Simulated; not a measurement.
Total density of states per atom from DFT-PBEsol with PAW potentials, in 0.25 eV bins, energy from the Fermi level:

(E (eV), states/eV/atom): (-7.85, 0.35); (-7.60, 0.30); (-7.35, 0.28); (-7.10, 0.30); (-6.85, 0.30); (-6.60, 0.28); (-6.35, 0.24); (-6.10, 0.27); (-5.85, 0.29); (-5.60, 0.33); (-5.35, 0.35); (-5.10, 0.35); (-4.85, 0.33); (-4.60, 0.32); (-4.35, 0.31); (-4.10, 0.31); (-3.85, 0.37); (-3.60, 0.44); (-3.35, 0.43); (-3.10, 0.40); (-2.85, 0.37); (-2.60, 0.36); (-2.35, 0.42); (-2.10, 0.42); (-1.85, 0.40); (-1.60, 0.42); (-1.35, 0.42); (-1.10, 0.42); (-0.85, 0.42); (-0.60, 0.43); (-0.35, 0.44); (-0.10, 0.44); (0.15, 0.46); (0.40, 0.46); (0.65, 0.47); (0.90, 0.48); (1.15, 0.47); (1.40, 0.48); (1.65, 0.51); (1.90, 0.53); (2.15, 0.52); (2.40, 0.53); (2.65, 0.58); (2.90, 0.62); (3.15, 0.60); (3.40, 0.57); (3.65, 0.56); (3.90, 0.55); (4.15, 0.52); (4.40, 0.52); (4.65, 0.49)

Problem. Pick the material that matches.
(A) SiC, rock salt
(B) Si, diamond
(C) CdSnN2, R-3m (Cd on 3a, Sn on 3b, N on 6c)
(D) SiGe, R-3m (Ge on 3a, Si on 3b)

Solution. D, SiGe, R-3m (Ge on 3a, Si on 3b). Within 0.5 eV of the Fermi level: Si 3p 39 %, Ge 4p 36 %, Si 3s 11 %, Ge 4s 8 %, outside the projected shells 6 %. Projections are on Löwdin-orthogonalised atomic valence shells; empty p or d shells of many metals are not among them.

The start of the workflow was typed in or built on a structure type; neither database checked (COD, Materials Project) lists it. Whether it is the stable phase at ambient conditions was not checked. The PBEsol relaxation kept the symmetry of its start. At this level the phase is mechanically unstable. Its formation energy is positive at this level, so the cell may be metastable or incomplete. Spin–orbit coupling is left out wherever it is not named.

Potentials: the earlier of the program's two PAW sets. The files were generated under PBE; for other functionals the program regenerates the frozen cores, and for LDA and PBEsol the local potential too.
